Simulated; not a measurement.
**ScZn, one cell by several methods**

```yaml
crystal:
  lattice:
    - [3.33402, 0.00000, 0.00000]
    - [0.00000, 3.33402, 0.00000]
    - [0.00000, 0.00000, 3.33402]
  atoms:
    - { symbol: Sc, position: [0.00000, 0.00000, 0.00000] }
    - { symbol: Zn, position: [0.50000, 0.50000, 0.50000] }
```

Atoms are numbered in the order listed.

The conventional cell has a = 3.334 Å, b = 3.334 Å, c = 3.334 Å, α = 90.00°, β = 90.00°, γ = 90.00°. Sc (atom 1) is surrounded by 8 Zn at 2.89 Å. Zn (atom 2) is surrounded by 8 Sc at 2.89 Å.

The cell is the one relaxed in the Materials Project (mp-11566), not relaxed further here; entries there can be hypothetical.

Spin polarisation is left out, and whether a magnetic state lies lower isn't shown here.

Methods: DFT, r2SCAN, PAW with the program's default frozen-core files, scalar-relativistic; DFT, r2SCAN, all-electron PAW with datasets made for the crystal, scalar-relativistic; DFT, r2SCAN, all-electron LAPW, scalar-relativistic.

For PAW: a Γ-centred 12×12×12 k mesh, Fermi–Dirac smearing of 0.08 eV, cutoff 500 eV, no spin polarisation; the PAW files were made with PBE, and the program remakes their frozen cores for this functional. The crystal-made all-electron datasets (AE datasets) take a cutoff of 240 eV at this cell. LAPW targets a basis error of 1 meV/atom. The runs share mesh, smearing and spin set-up. Plane-wave (PAW) pressures include the program's estimate of the Pulay term.

Stress and pressure are positive in compression.

Levels count from the Fermi level.

```tsv
quantity	PAW	AE datasets	LAPW
pressure (GPa)	-0.24	-0.23	-0.23
highest filled level at M (eV)	-0.811	-0.812	-0.812
lowest empty level at M (eV)	0.373	0.373	0.373
highest filled level at R (eV)	-1.841	-1.842	-1.842
lowest empty level at R (eV)	0.959	0.960	0.960
```

PAW's pressure differs from the LAPW value by about 0.01 GPa or less. Datasets made for the crystal and LAPW share parts of one code, so their agreement isn't an independent check.

Run times: 3 timed runs behind this (inputs of 2 atoms) took 18 to 20 s of wall time each, on one thread (processor not recorded). The program was a development build.
